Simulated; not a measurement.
The energy that a pulse needs to warm a small volume, and the thermal time constant, scale with heat capacity per volume.

The reference row is α-quartz SiO2. A cube of 20 nm edge is warmed by 50 K from 300 K, with the heat capacity held at its 300 K value. All rows have a gap.

Levels of theory: C_V, highest phonon, zero-point energy, vibrational entropy: LDA, harmonic phonons over the whole zone; volume per atom: LDA, relaxed cell.

Started from generated or typed cells, with no claim that the phase is known: 6H-GaN; 6H-BN. Runs started from generated or typed cells of the structure named: Ge3N4. Over 15 meV/atom above the lowest phase of their formula at hand: 6H-BN (65 meV/atom above layered BN, r²SCAN without a dispersion term, so a rough figure), Ge3N4 (50 meV/atom, PBEsol). Spin–orbit coupling is left out unless named.

The figures follow from the printed values by these rules: share of the Dulong–Petit value = C_V/24.94; C per volume = C_V/(0.6022 V); energy = C per volume × edge³ × ΔT, with 1 nm³ = 10⁻²¹ cm³.

| crystal | C_V at 300 K (J/(K·mol of atoms)) | V (Å³/atom) | highest phonon (cm⁻¹) | zero-point energy (meV/atom) | vibrational entropy at 300 K (J/(K·mol of atoms)) | share of 3R (%) | C per volume (J/(K·cm³)) | energy (fJ) |
|---|---|---|---|---|---|---|---|---|
| α-quartz SiO2, reference | 14.9 | 12.23 | 1233 | 104 | 14.3 | 60 | 2.023 | 0.81 |
| 6H-GaN | 17.5 | 11.05 | 733 | 79 | 16.1 | 70 | 2.630 | 1.1 |
| β-Si3N4 | 13.3 | 10.26 | 1135 | 115 | 9.1 | 53 | 2.153 | 0.86 |
| 6H-BN | 7.9 | 5.74 | 1296 | 161 | 3.3 | ___ | ___ | ___ |
| Ge3N4 (Fd-3m) | 16.7 | 9.72 | 849 | 85 | 13.6 | ___ | ___ | ___ |

Q: Complete the blanks.

A: 
- 6H-BN: share of 3R: 100 × 7.9/24.94 = 32 %; heat capacity per volume: 7.9/(0.6022 × 5.74) = 2.285 J/(K·cm³); energy: 2.285 × 20³ × 50 × 10⁻⁶ = 0.91 fJ.
- Ge3N4: share of 3R: 100 × 16.7/24.94 = 67 %; heat capacity per volume: 16.7/(0.6022 × 9.72) = 2.853 J/(K·cm³); energy: 2.853 × 20³ × 50 × 10⁻⁶ = 1.1 fJ.

Ranking by heat capacity per volume, lowest first: α-quartz SiO2 (2.023 ± 0.11) ≈ β-Si3N4 (2.153 ± 0.12) ≈ 6H-BN (2.285 ± 0.12), 6H-GaN (2.630 ± 0.14), Ge3N4 (2.853 ± 0.15). The ± follows from allowances picked for this note (C_V 2 %, volume per atom 4 %, 3 % for the model), carried to first order and added in quadrature; ≈ joins neighbours closer than their two ± added in quadrature. None of the 4 others is clearly lower than the reference on this figure.

Constant-volume harmonic values; C_P is higher, by little in stiff crystals and by several percent in soft ones. Where several phases of a formula are at hand, those over 0.1 eV/atom above the lowest were not drawn (by r²SCAN where it compared them, else by the largest value; for this cut, a layered or molecular lowest phase counts only with a dispersion term); other phases could lie lower still. The rows are a sample and no shortlist: familiar crystals first, some related and some not, whatever their agreement with measurement; tables with many equal figures were not kept. Limits of the draw: crystals with a gap; no unfamiliar magnets, and cubic perovskites only if shown or known to be stable. As a rule kept out of such tables: 4f compounds, open-shell compounds run without a Hubbard term, cells found unstable in the tests at hand, cells close to a higher symmetry, and runs set to a pressure or over 12 % in volume from the crystal's fullest run.
